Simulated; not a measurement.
Input and command of a calculation (plane waves; scalar-relativistic PAW potentials unless the input names others):

```yaml
crystal:
  lattice:
    - [4.1772599279, 0.0, 0.0]
    - [0.0, 4.1772599279, 0.0]
    - [0.0, 0.0, 4.1772599279]
  atoms:
    - { symbol: os, position: [0.0, 0.5, 0.5] }
    - { symbol: Os, position: [0.5, 0.0, 0.5] }
    - { symbol: Os, position: [0.5, 0.5, 0.0] }
    - { symbol: Sn, position: [0.0, 0.0, 0.0] }
basis:
  ecutwfc: 420
kpoints:
  mp_grid: { grid: [10, 10, 10] }
hamiltonian:
  xc: pbe
scf:
  occupations: { method: gaussian, width: 0.1 }
  max_iter: 80
output:
  forces: true
  eigenvalues: true
  stress: true
```

```bash
dft run input.yaml --threads 1 --pin off --max-ram 1331MiB --backend cpu --events-out ev --progress --plain --runs-dir out
```

Task: What will the program do with this input?

Result: The program refuses it, because of an unknown element (crystal.atoms[0].symbol: "Os" → "os"). With the sound run's settings it is accepted.

Abridged log:
```
Error: YAML parse error: error: line 7 column 17: `os` is not an element symbol (H … Og, case-exact)
 --> <input>:7:17
  |
5 |     - [0.0, 0.0, 4.1772599279]
6 |   atoms:
7 |     - { symbol: os, position: [0.0, 0.5, 0.5] }
  |                 ^ `os` is not an element symbol (H … Og, case-exact)
8 |     - { symbol: Os, position: [0.5, 0.0, 0.5] }
9 |     - { symbol: Os, position: [0.5, 0.5, 0.0] }
  |
```